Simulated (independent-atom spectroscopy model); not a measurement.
k-ratios are calculated against notional pure-element standards by Monte Carlo with 8000 tracks; absorption is included, secondary fluorescence is not, and H to Be give no line.

**Question.** At 15 keV and take-off angle 40° a compound of density 3.109 g/cm³ gives the k-ratios Sr Lα 0.525, Cl Kα 0.374. It holds only these elements. What is its simplest formula?

**Answer.** The composition follows by iterating the matrix correction: SrCl₂, with mass fractions Sr 55.3 %, Cl 44.7 %. The matrix corrections, mass fraction over k-ratio, are Sr 1.05, Cl 1.20; the escaping fractions of the generated X-rays are Sr 0.82, Cl 0.73.

Run: 0.80 s of CPU time on 1 thread of Intel(R) Xeon(R) Processor @ 2.60GHz (shared host), peak memory 0.87 GiB. The time includes the standards where they had not yet been cached.
